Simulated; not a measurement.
Mn$_{4}$N:
```
CELL_PARAMETERS angstrom
      3.68565     0.00000     0.00000
      0.00000     3.68565     0.00000
      0.00000     0.00000     3.68565
ATOMIC_POSITIONS crystal
  Mn 0.00000 0.00000 0.00000
  Mn 0.50000 0.50000 0.00000
  Mn 0.00000 0.50000 0.50000
  Mn 0.50000 0.00000 0.50000
  N  0.50000 0.50000 0.50000
```
The run is spin-polarised; directions of the spins, atom by atom: ↑ ↓ ↓ ↓ 0.

Relaxed with PBEsol. Special points in fractions of this cell's reciprocal vectors: Γ (0.000, 0.000, 0.000); X (0.000, 0.500, 0.000); M (0.500, 0.500, 0.000); R (0.500, 0.500, 0.500).

Question: List the band energies nearest the Fermi level at these points for plane-wave PAW PBEsol.

Answer: In eV from the Fermi level; about four levels below and three above (degenerate sets whole), none deeper than 8.9 eV; points with the same levels are listed once.

```
k                                  below                     above
---  -----------------------------------  ------------------------
Γ ↑        -1.79 -1.79 -1.79 -0.35 -0.35  0.33 0.33 1.23 1.23 1.23
X ↑        -2.05 -2.05 -1.58 -0.70 -0.07            0.08 0.08 0.14
M ↑        -1.29 -1.29 -0.61 -0.61 -0.24            0.01 0.74 1.03
R ↑  -1.29 -1.29 -1.29 -0.49 -0.49 -0.49            0.17 0.17 0.17
Γ ↓        -1.34 -1.34 -1.34 -0.56 -0.56            0.96 0.96 0.96
X ↓              -0.99 -0.61 -0.61 -0.61            0.12 0.34 0.34
M ↓              -1.20 -0.52 -0.37 -0.23            0.91 0.91 1.07
R ↓        -0.92 -0.92 -0.32 -0.32 -0.32            0.87 0.87 0.87
```

Space group Pm-3m. The first step of the workflow began from a Materials Project structure, measured or hypothetical; the Crystallography Open Database copy checked does not list it. Its standing as an ambient phase is unchecked. Symmetry was held in the PBEsol relaxation; its stability against distortions is not shown here. The final state is ferrimagnetic, chosen from 5 collinear starts compared on coarse meshes (ties went to the first, and starts can fall back to one state), not a proven ground state. The volume lies well below that of the usual cell of this phase: another minimum, or an error of the functional. No Hubbard U is applied. The spin order keeps the full cubic symmetry, since the three face-centre Mn atoms stay equivalent.

Potentials: the earlier of the program's two PAW sets. The files were generated under PBE; for other functionals the program regenerates the frozen cores, and for LDA and PBEsol the local potential too.
